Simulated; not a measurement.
BaTe:
```xyz
2
Lattice="0.0000 3.5316 3.5316 3.5316 0.0000 3.5316 3.5316 3.5316 0.0000" Properties=species:S:1:pos:R:3 pbc="T T T"
Ba     0.0000     0.0000     0.0000
Te     3.5316     3.5316     3.5316
```

Relaxed with r²SCAN.

Q: Give charges and volumes of the independent atoms from Bader basins, r²SCAN in a plane-wave PAW code.

A: 

```
atom  Bader charge (e)  Bader volume (Å³)
----  ----------------  -----------------
Ba1              +1.43               30.2
Te2              -1.43               57.9
```

Space group Fm-3m (rock salt). The r²SCAN relaxation kept the symmetry of its start; of distortions, only those at the zone centre were tested. Spin–orbit coupling is left out wherever it is not named.

Potentials: the later of the program's two PAW sets.
